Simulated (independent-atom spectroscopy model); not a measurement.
Model calculation of the specular X-ray reflectivity by Parratt recursion with Névot-Croce roughness and Henke factors; no beam divergence or background; θ is the grazing angle of incidence, not 2θ. Photon energy 6930.3 eV (λ = 1.7890 Å).

Q: A film of HfO₂ lies on Si (density 2.33 g/cm³, roughness 0.85 nm). What thickness, density and surface roughness give this curve?

(θ (°), log₁₀ R): (0.100, -0.02), (0.150, -0.03), (0.200, -0.04), (0.250, -0.05), (0.300, -0.06), (0.350, -0.09), (0.400, -0.14), (0.450, -0.31), (0.500, -1.11), (0.550, -0.94), (0.600, -1.44), (0.650, -1.90), (0.700, -1.55), (0.750, -1.82), (0.800, -2.57), (0.850, -2.22), (0.900, -2.10), (0.950, -2.46), (1.000, -3.05), (1.050, -2.66), (1.100, -2.57), (1.150, -2.88), (1.200, -3.39), (1.250, -3.11), (1.300, -2.98), (1.350, -3.21), (1.400, -3.65), (1.450, -3.54), (1.500, -3.38), (1.550, -3.51), (1.600, -3.87), (1.650, -3.93), (1.700, -3.76), (1.750, -3.81), (1.800, -4.08), (1.850, -4.25), (1.900, -4.14), (1.950, -4.12), (2.000, -4.30), (2.050, -4.50), (2.100, -4.48), (2.150, -4.45), (2.200, -4.55), (2.250, -4.73), (2.300, -4.80), (2.350, -4.77), (2.400, -4.83), (2.450, -4.97), (2.500, -5.07), (2.550, -5.09)

A: The curve was made with thickness 23 nm, density 8.95 g/cm³ and roughness 0.46 nm. In a fit the fringe spacing fixes the thickness, the fringe contrast, and the critical angle where the film's is the higher one, the density, and the decay at high angle the roughness. Three successive clear minima on this grid, from 1.85° to 2.3°, give λ/(2Δsin θ) ≈ 23 nm without a refraction correction.
